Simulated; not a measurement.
GaSb:
```cif
data_Ga2Sb2
_chemical_formula_sum 'Ga2 Sb2'
_space_group_name_H-M_alt 'P63mc'
_space_group_IT_number 186
_space_group_name_Hall 'P 6c -2c'
_cell_length_a 4.32144
_cell_length_b 4.32144
_cell_length_c 7.12503
_cell_angle_alpha 90.000
_cell_angle_beta 90.000
_cell_angle_gamma 120.000
loop_
_atom_site_label
_atom_site_type_symbol
_atom_site_symmetry_multiplicity
_atom_site_Wyckoff_symbol
_atom_site_fract_x
_atom_site_fract_y
_atom_site_fract_z
_atom_site_occupancy
Ga1 Ga 2 b 0.33333 0.66667 0.00050 1
Sb1 Sb 2 b 0.33333 0.66667 0.37440 1
```

Relaxed at zero pressure with DFT-r²SCAN with PAW potentials.

Question: The volume is raised by 9 % and shape and atoms relax at that volume. What pressure results, and how do the axes share the change?

Answer: -3.7 GPa; a 2.9 %, b 2.9 %, c 2.9 %; the energy rises by 32 meV/atom.

Question: The gap sampled on the k-mesh is 0.41 eV before. And after?

Answer: 0.00 eV.

Question: Give the new structure.

Answer: 
Space group P6₃mc (No. 186); a = b = 4.448 Å, c = 7.330 Å, α = β = 90.00°, γ = 120.00°

| atom | site | symmetry | x | y | z |
|---|---|---|---|---|---|
| Ga | 2b | 3m. | 0.3333 | 0.6667 | 0.0004 |
| Sb | 2b | 3m. | 0.3333 | 0.6667 | 0.3745 |

The phase is kept; no other phase was compared at this pressure.

Space group P6_3mc (wurtzite). The first step of the workflow began from a Materials Project structure, measured or hypothetical; the Crystallography Open Database copy checked does not list it. It is not the phase usual at ambient conditions (space group No. 216). The r²SCAN relaxation kept the symmetry of its start; its stability against distortions is not shown here. Spin–orbit coupling is left out wherever it is not named.

Potentials: the later of the program's two PAW sets.
